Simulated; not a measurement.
# Al₂N and its competing phases

The calculation used DFT PBE, scalar-relativistic, plane waves, PAW. All cells share a 420 eV cutoff and Γ-centred k meshes spaced about 0.3 Å⁻¹ or finer (0.25 for metals, 2π included). No spin polarisation.

Energies over the elements count from the elements' standard structures at the same level (N₂ as a molecule), with no fitted energy shifts.

Temperature and zero-point effects are left out.

The competitors are the elements and 1 reference phase of this chemical system (from databases or known types: AlN), relaxed at the same level; other known phases may be missing.


```cif
data_structure
_symmetry_space_group_name_H-M 'P3m1'
_symmetry_Int_Tables_number 156
_cell_length_a 3.0740
_cell_length_b 3.0740
_cell_length_c 19.2829
_cell_angle_alpha 90.000
_cell_angle_beta 90.000
_cell_angle_gamma 120.000
_cell_volume 157.81
loop_
_atom_site_label
_atom_site_type_symbol
_atom_site_symmetry_multiplicity
_atom_site_Wyckoff_symbol
_atom_site_fract_x
_atom_site_fract_y
_atom_site_fract_z
_atom_site_occupancy
Al1 Al 1 c 0.66667 0.33333 0.52384 1
Al2 Al 1 a 0.00000 0.00000 0.12726 1
Al3 Al 1 a 0.00000 0.00000 0.39031 1
Al4 Al 1 c 0.66667 0.33333 0.25878 1
Al5 Al 1 c 0.66667 0.33333 0.99520 1
Al6 Al 1 b 0.33333 0.66667 0.65080 1
Al7 Al 1 a 0.00000 0.00000 0.76504 1
Al8 Al 1 b 0.33333 0.66667 0.88374 1
N1 N 1 a 0.00000 0.00000 0.48907 1
N2 N 1 c 0.66667 0.33333 0.09499 1
N3 N 1 c 0.66667 0.33333 0.35744 1
N4 N 1 a 0.00000 0.00000 0.22594 1
```

Problem. Is it stable, and against what?

Solution. Not stable. Its formation energy is -0.803 eV/atom. The lowest competing mixture at this composition is this:

```tsv
phase	space group	source	share of atoms	ΔE_f (eV/atom)
Al	-	element	0.3333	0.000
AlN	P6_3mc (No. 186)	COD	0.6667	-1.368
```

The mixture lies at -0.912 eV/atom, and the candidate lies 109 meV/atom above it (110 meV/atom from unrounded values). The candidate matches no cell in the subsets of the Crystallography Open Database and the Materials Project at hand. It is metastable at best. Phonons aren't part of this comparison.
